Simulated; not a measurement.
LaSc₂F and its competing phases

These are results of DFT PBE, scalar-relativistic, plane waves, PAW, not measurements. Settings: cutoff 420 eV, Γ-centred meshes spaced at most about 0.3 Å⁻¹, and about 0.25 Å⁻¹ or finer for metals (2π included), Gaussian smearing. No spin polarisation.

The zero of energy is the elements' standard structures at the same level (F₂ as a molecule); no fitted shifts are applied.

Temperature and zero-point effects are left out.

The competitors are the elements and 3 reference phases of this chemical system (from databases or known types: LaF2, LaF3, ScF3), relaxed at the same level; other known phases may be missing.

The candidate was reached from: random cell.

```xyz
4
Lattice="-1.9221 1.9221 6.0386 1.9221 -1.9221 6.0386 1.9221 1.9221 -6.0386" Properties=species:S:1:pos:R:3 pbc="T T T"
La    0.0000    0.0000    0.0000
Sc    0.0000    0.0000    8.3343
Sc    0.0000    0.0000    3.7430
F     0.0000    0.0000    6.0386
```

The lowest competing mixture at this composition:

```csv
phase,space group,source,share of atoms,ΔE_f (eV/atom)
La,-,element,0.1667,0.000
Sc,-,element,0.5000,0.000
LaF3,P-3c1 (No. 165),Materials Project,0.3333,-4.139
```

Q: What are the hull's energy here, the candidate's formation energy and its margin?

A: The hull lies at -1.380 eV/atom, the weighted sum of the last column. The candidate has -1.174 eV/atom, which is 0.21 eV/atom above it. The candidate matches no cell in the subsets of the Crystallography Open Database and the Materials Project at hand. A phase this far over the hull is unlikely to be made.
